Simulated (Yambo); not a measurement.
**Optical response of GeS$_{2}$ monolayer at +2 % uniaxial strain**

```xyz
3
Lattice="3.5294 0.0000 0.0000 0.0000 3.4602 0.0000 0.0000 0.0000 15.8000" Properties=species:S:1:pos:R:3 pbc="T T T"
S      0.0000     1.7301    -1.4101
S      1.7647     0.0000     1.4101
Ge     0.0000     0.0000     0.0099
```

Yambo, RPA with local fields on PBEsol bands; 18×18×1 mesh, 48 bands, 2 Ry local-field block, 0.2 eV broadening; field along x.

```
E (eV)  Im α (Å)  Re α (Å)  Im α, independent particles
------  --------  --------  ---------------------------
0.0         0.00      2.26                         0.00
0.6         0.03      2.30                         0.03
1.2         0.10      2.47                         0.10
1.9         0.61      2.53                         0.62
2.5         0.29      2.41                         0.30
3.1         0.35      2.99                         0.40
3.8         0.89      3.81                         1.09
4.4         3.54      4.79                         4.55
5.0         5.36      1.42                         6.96
5.6         3.53     -0.54                         3.45
6.2         2.17     -0.24                         2.71
6.9         1.80      0.21                         2.50
7.5         2.20      0.13                         3.13
8.1         2.17     -0.52                         2.75
8.8         1.83     -0.51                         2.48
9.4         1.68     -0.73                         2.06
10.0        1.39     -0.97                         1.46
10.6        0.97     -0.86                         1.07
11.2        0.89     -0.72                         1.02
11.9        0.76     -0.68                         0.88
12.5        0.77     -0.68                         0.80
13.1        0.67     -0.77                         0.46
13.8        0.40     -0.73                         0.33
14.4        0.36     -0.56                         0.35
15.0        0.35     -0.49                         0.33
15.6        0.30     -0.50                         0.25
16.2        0.27     -0.42                         0.25
16.9        0.27     -0.38                         0.23
17.5        0.26     -0.37                         0.19
18.1        0.24     -0.36                         0.15
18.8        0.23     -0.32                         0.14
19.4        0.24     -0.32                         0.11
20.0        0.21     -0.32                         0.09
```

α is the in-plane polarisability per area of the layer, a length; absorbance is 4πω Im α/c. Peak heights and small wiggles depend on the k mesh. Convergence of the RPA response with its 18×18×1 mesh was not tested. No excitonic effects at this level.

Spin-orbit coupling is not included.

Geometry strained from the cell relaxed with PBEsol, atoms relaxed again.

This is a model layer cut from the bulk structure; whether it is stable on its own was not checked.
